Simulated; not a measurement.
Unnamed-code input:

Unnamed-code input:
```yaml
crystal:
  lattice:
    - [0.0, 2.541961, 2.541961]
    - [2.541961, 0.0, 2.541961]
    - [2.541961, 2.541961, 0.0]
  atoms:
    - { symbol: S, position: [0.0, 0.0, 0.0] }
    - { symbol: Mg, position: [0.5, 0.5, 0.5] }
kpoints:
  mp_grid: { grid: [8, 8, 8] }
basis: { xc_grid: 2 }
hamiltonian:
  xc: pbe
  pseudopotentials: { kind: paw }
scf:
  occupations: { method: gaussian, width: 0.05 }
relax:
  f_tol: 0.02
  max_steps: 150
  cell: {}
output: { eigenvalues: true }
```

Output (shortened):

```
Relaxation: its limit of steps is 150 (relax.max_steps)
Pseudopotentials: kind: paw
Pseudopotential: S, paw, valence charge 6
Pseudopotential: Mg, paw, valence charge 10
Functional definition: PBE
Crystal: 2 atoms, lattice volume = 32.850 Å³
Basis set: ecut = 420 eV, 645 PW (Γ), exchange–correlation on 50×50×50 points (8 copies of the dense FFT grid, shifted against one another)
Bands: 12, of which v1, the nominal top of the filled ones, is band 8 counted from 1 (7 counted from 0)
Symmetry: 48 space group operations
Space group: Fm-3m (ITA 225), of the structure as read, at distance tolerance 3.2e-5 Å
k-points: 29 of 512
Initial wavefunctions: pseudopotential atomic-orbital guess
Eigensolver: davidson
Functional: x = pbe(κ = 0.804, μ = 0.2195149727645171), c = pbe(β = 0.06672455060314922)
all-band conjugate gradients solve this SCF's bands
SCF 1 converged in 7 iterations: F = -2828.685687 eV  dr2 = 1.06e-8
relax step   1: F+E_penalty+E_count = -2828.68568712 eV  Δ(F+E_penalty+E_count) = +0.000e0 eV  max|allowed force component| = 0.0 eV/Å  Δτ_max = 0.0000 Å  P = +7.463 GPa  Ω = 32.850 Å³  (7 SCF iters, dr2 threshold 1.00e-7 eV, accepted)
density extrapolation: transplant  |δρ|_rms = 3.177e-2 e/Å³  SAD shift = 6.965e-2 e/Å³
Crystal: 2 atoms, lattice volume = 34.961 Å³
Basis set: ecut = 420 eV, 701 PW (Γ), exchange–correlation on 50×50×50 points (8 copies of the dense FFT grid, shifted against one another)
Initial density: handed on by an earlier stage of this run
Initial wavefunctions: those handed on with the density
SCF 2 converged in 5 iterations: F = -2828.744416 eV  dr2 = 3.01e-8
relax step   2: F+E_penalty+E_count = -2828.74441599 eV  Δ(F+E_penalty+E_count) = -5.873e-2 eV  max|allowed force component| = 0.0 eV/Å  Δτ_max = 0.0000 Å  P = +1.750 GPa  Ω = 34.961 Å³  energy of the carried Pulay correction = -6.782e-5 eV  (5 SCF iters, dr2 …
density extrapolation: transplant  |δρ|_rms = 3.093e-2 e/Å³  SAD shift = 2.173e-2 e/Å³
Crystal: 2 atoms, lattice volume = 35.663 Å³
Basis set: ecut = 420 eV, 725 PW (Γ), exchange–correlation on 50×50×50 points (8 copies of the dense FFT grid, shifted against one another)
SCF 3 converged in 4 iterations: F = -2828.748610 eV  dr2 = 6.74e-8
relax step   3: F+E_penalty+E_count = -2828.74860981 eV  Δ(F+E_penalty+E_count) = -4.194e-3 eV  max|allowed force component| = 0.0 eV/Å  Δτ_max = 0.0000 Å  P = +0.201 GPa  Ω = 35.663 Å³  energy of the carried Pulay correction = -8.944e-5 eV  (4 SCF iters, dr2 …
density extrapolation: transplant  |δρ|_rms = 3.068e-2 e/Å³  SAD shift = 2.898e-3 e/Å³
Crystal: 2 atoms, lattice volume = 35.758 Å³
SCF 4 converged in 3 iterations: F = -2828.748667 eV  dr2 = 9.28e-9
relax step   4: F+E_penalty+E_count = -2828.74866745 eV  Δ(F+E_penalty+E_count) = -5.764e-5 eV  max|allowed force component| = 0.0 eV/Å  Δτ_max = 0.0000 Å  P = +0.003 GPa  Ω = 35.758 Å³  energy of the carried Pulay correction = -9.234e-5 eV  (3 SCF iters, dr2 …
Crystal: 2 atoms, lattice volume = 35.758 Å³
Initial wavefunctions: pseudopotential atomic-orbital guess (no wavefunctions were taken with the density)
SCF 5 converged in 5 iterations: F = -2828.748763 eV  dr2 = 7.56e-12
relax step   5: F+E_penalty+E_count = -2828.74876254 eV  Δ(F+E_penalty+E_count) = -9.509e-5 eV  max|allowed force component| = 0.0 eV/Å  Δτ_max = 0.0000 Å  P = +0.005 GPa  Ω = 35.758 Å³  stress off target by 4.70e-3 GPa  SCF on the basis re-selected at this …
SCF converged after 5 iterations
Stability not checked: this state was not tested for a lower state beside it, because too few of the mixer's solves of this state at the end of the SCF gave a …
Free energy (F): -2828.748763 eV
Harris-Foulkes:  -2828.748763 eV  (|F-HF|=8.91e-11)
Internal energy: -2828.748763 eV  (E = F + TS)
E sigma→0 (E₀):  -2828.748763 eV
Fermi energy:    7.593619 eV
--- Per-component energies (eV) ---
  E_band       = -334.526517
  E_kinetic    = 184.899814
  E_local      = -1673.485719  (includes V_loc(G=0)·N_el)
  E_nonlocal   = 123.390090
  E_hartree    = 595.611409
  E_xc         = -127.571720
  E_vxc        = -126.804554  (∫ρ·V_xc dr)
  E_paw        = -893.120957  (= ΣΔE_a)
  E_vpaw       = -33.748990  (= ΣTr[D̂ρ^β])
  E_aug_tail   = -0.000001  (compensation charges beyond the density's cutoff)
  E_ewald      = -1038.471679
  E_smearing   =  0.000000  (= −TS)
  E_closure    =  0.000000  (closes the sum)
  Σ components = -2828.748763   (vs F -2828.748763, Δ=0.00e0)
--- Forces (eV/Å), atoms counted from 1 ---
  atom   1  S      0.00000000     0.00000000     0.00000000
  atom   2  Mg     0.00000000     0.00000000     0.00000000
  max |Σ_I F_I| component: 0.0 eV/Å
--- Stress (GPa, compression-positive) ---
        0.004704       0.000000       0.000000
        0.000000       0.004704       0.000000
        0.000000       0.000000       0.004704
  P = ⅓ Tr σ = 0.0047 GPa (0.047 kbar)
  The stress holds the Pulay correction. Without it, at fixed plane waves, as pw.x and ABINIT print it: P = 0.0006 GPa
  The stress includes an estimate of the error left by incomplete SCF convergence (largest component 0.0001 GPa).
--- Band table (eV; the first three rows and the last of 29) ---
  k-point 0: bands = ["-68.5374", "-35.2890", "-35.2890", "-35.2890", "-6.3656", "6.2149", "6.2149", "6.2149", "9.8187", "14.1404", "14.1404", "14.1404"]
  k-point 1: bands = ["-68.5374", "-35.2899", "-35.2892", "-35.2892", "-6.2174", "5.1791", "6.1170", "6.1170", "10.6248", "13.8206", "14.3797", "14.3797"]
  k-point 2: bands = ["-68.5373", "-35.2921", "-35.2894", "-35.2894", "-5.8174", "3.4494", "5.9032", "5.9032", "11.1196", "13.9919", "13.9919", "14.4226"]
  k-point 28: bands = ["-68.5370", "-35.2929", "-35.2929", "-35.2914", "-4.6952", "3.0597", "3.0597", "3.9036", "11.4076", "14.1242", "14.1242", "14.2163"]
  band table: 12 of 12 bands, residual norms ≤ 1.0e-3 eV
--- Relaxed structure (4 steps of the walk, 4 accepted, 1 SCFs on fresh bases) ---
  F+E_penalty+E_count = -2828.74876254 eV   max|allowed force component| = 0.0 eV/Å   (the final SCF, on the basis selected at the relaxed cell)
to start a new deck from the relaxed geometry:
  cell:  # Å, volume = 35.7577 Å³
    - [0.0, 2.6148486079656785, 2.6148486079656785]
    - [2.6148486079656785, 0.0, 2.6148486079656785]
    - [2.6148486079656785, 2.6148486079656785, 0.0]
  atoms:
    - { symbol: S, position: [0.0, 0.0, 0.0] }
    - { symbol: Mg, position: [0.5, 0.5, 0.5] }
```

Cost: very roughly 5 core-seconds on shared cores.

The PBE relaxation kept the symmetry of its start.

Potentials: the later of the program's two PAW sets.

The unnamed code is a plane-wave DFT program.
